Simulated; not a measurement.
SrTiO3:
```
CELL_PARAMETERS angstrom
     -2.74391     2.74391     3.90462
      2.74391    -2.74391     3.90462
      2.74391     2.74391    -3.90462
ATOMIC_POSITIONS crystal
  Sr 0.75000 0.25000 0.50000
  Sr 0.25000 0.75000 0.50000
  Ti 0.00000 0.00000 0.00000
  Ti 0.50000 0.50000 0.00000
  O  0.77464 0.27464 0.04929
  O  0.22536 0.72536 0.95071
  O  0.27464 0.22536 0.50000
  O  0.72536 0.77464 0.50000
  O  0.75000 0.75000 0.00000
  O  0.25000 0.25000 0.00000
```

The unnamed program at the PBEsol level (PAW) gives a gap of 1.97 eV without spin–orbit coupling, maximum on the Γ–X line, 27 % of the way from Γ, minimum at Γ.

Q: What happens when spin–orbit coupling is switched on?

A: The gap falls by 0.01 eV, to 1.96 eV; maximum on the Γ–X line, 27 % of the way from Γ, minimum at Γ.

Q: Give the electron effective mass with spin–orbit coupling.

A: 0.41, 0.72, 0.82 mₑ (principal values).

Q: Give the hole effective mass with spin–orbit coupling.

A: 0.99, 1.1, 11 mₑ (principal values).

Space group I4/mcm. The first step of the workflow began from a Materials Project structure, measured or hypothetical; the Crystallography Open Database files this formula in space group No. 140, but the cells were not matched. It is not the phase usual at ambient conditions (space group No. 221). The PBEsol relaxation kept the symmetry of its start. At this level the phase is dynamically unstable (imaginary phonons). No spin polarisation was allowed.

Potentials: the earlier of the program's two PAW sets. The files were generated under PBE; for other functionals the program regenerates the frozen cores, and for LDA and PBEsol the local potential too.
